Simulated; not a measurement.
MgAl2Ge2:
```xyz
5
Lattice="4.0937 0.0000 0.0000 -2.0468 3.5452 0.0000 0.0000 0.0000 6.7691" Properties=species:S:1:pos:R:3 pbc="T T T"
Mg     0.0000     0.0000     0.0000
Al     2.0468     1.1817     2.4911
Al     0.0000     2.3635     4.2780
Ge     2.0468     1.1817     5.1249
Ge     0.0000     2.3635     1.6442
```

Relaxed with plane-wave PAW r²SCAN. Indices refer to the conventional cell of P-3m1, a = 4.094 Å, b = 4.094 Å, c = 6.769 Å, α = 90.00°, β = 90.00°, γ = 120.00°.

Task: Simulate the powder diffraction pattern (Fe Kα, λ = 1.93735 Å; lines above 1 %) up to 2θ = 90°.

Result: Simulated powder pattern, Fe Kα, λ = 1.93735 Å (kinematic, ideal powder, no thermal factors, no anomalous dispersion; the 30 strongest lines at most, above 1 %, up to 2θ = 90°):

```tsv
2θ (°)	d (Å)	I/Imax (%)	hkl
31.71	3.545	38	(1 0 -1 0)
33.26	3.385	31	(0002)
35.93	3.141	100	(0 1 -1 1)+(1 0 -1 1)
46.62	2.448	64	(0 1 -1 2)+(1 0 -1 2)
50.85	2.256	1.4	(0003)
56.49	2.047	69	(1 1 -2 0)
61.18	1.904	52	(1 0 -1 3)+(0 1 -1 3)
66.25	1.773	4.9	(2 0 -2 0)
67.16	1.751	27	(1 1 -2 2)
68.79	1.715	16	(2 0 -2 1)+(0 2 -2 1)
69.84	1.692	3.5	(0004)
76.18	1.570	16	(2 0 -2 2)+(0 2 -2 2)
78.73	1.527	1.6	(0 1 -1 4)+(1 0 -1 4)
79.43	1.516	2.3	(1 1 -2 3)
88.04	1.394	20	(0 2 -2 3)+(2 0 -2 3)
```

The first step of the workflow began from a Materials Project structure, measured or hypothetical; the Crystallography Open Database copy checked does not list it. Whether it is the stable phase at ambient conditions was not checked. The cell was relaxed with r²SCAN under the symmetry of its start; whether a distortion lowers the energy is not shown.

Potentials: the later of the program's two PAW sets.
